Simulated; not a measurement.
An input:

Input:
```yaml
crystal:
  lattice:
    - [-1.6088816353, 1.6088816353, 3.9354931224]
    - [1.6088816353, -1.6088816353, 3.9354931224]
    - [1.6088816353, 1.6088816353, -3.9354931224]
  atoms:
    - { symbol: Mo, position: [0.0, 0.0, 0.0] }
    - { symbol: Si, position: [0.3352801478, 0.3352801478, 0.0] }
    - { symbol: Si, position: [0.6647198522, 0.6647198522, 0.0] }
kpoints:
  mp_grid: { grid: [18, 18, 18] }
basis: { xc_grid: 2 }
hamiltonian:
  xc: pbe
  pseudopotentials: { kind: paw }
scf:
  occupations: { method: gaussian, width: 0.05 }
relax:
  f_tol: 0.01
  max_steps: 60
  cell: { stress_tol: 0.015 }
output: { eigenvalues: true }
```

How many symmetry operations and irreducible k-points will the run report?

16 operations, 480 of 5832 k-points.

With a cutoff of 420 eV, how many plane waves at Γ?

793.

It took very roughly 90 core-seconds on shared server cores.

Space group I4/mmm (MoSi2 or CaC2 type). The cell was relaxed with PBE under the symmetry of its start. The run is not spin-polarised.

Potentials: the later of the program's two PAW sets.

The program is a plane-wave DFT code.
